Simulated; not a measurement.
ZnO (wurtzite, P6_3mc) at seven volumes, DFT-r²SCAN with PAW potentials, shape and atoms relaxed at each. One row is withheld.

```tsv
V (Å³/atom)	P (GPa)	gap on the k-mesh (eV)
10.746	17.43	1.38
11.100	10.65	1.33
11.454	?	?
11.808	0.01	1.24
12.163	-4.15	1.19
12.517	-7.68	1.15
12.871	-10.69	1.10
```

Task: Fit the shown pressures and predict the withheld one.

Result: P = (3/2)B₀(x^(7/2) − x^(5/2))[1 + (3/4)(B′ − 4)(x − 1)] with x = (V₀/V)^(2/3). Least squares on the six rows gives V₀ = 11.809 Å³/atom, B₀ = 150 GPa, B′ = 4.41. At V = 11.454, x = 1.0206 and P = 4.90 GPa. The run itself gave 4.90 GPa.

Task: Do the same for the gap.

Result: A parabola in y = ln(V/V₀) gives E_g = 1.24 + (-1.5)y + (-1)y² eV; at y = -0.0305 that is 1.28 eV. The run gave 1.28 eV.

The cell was relaxed with r²SCAN under the symmetry of its start.

Potentials: the later of the program's two PAW sets.
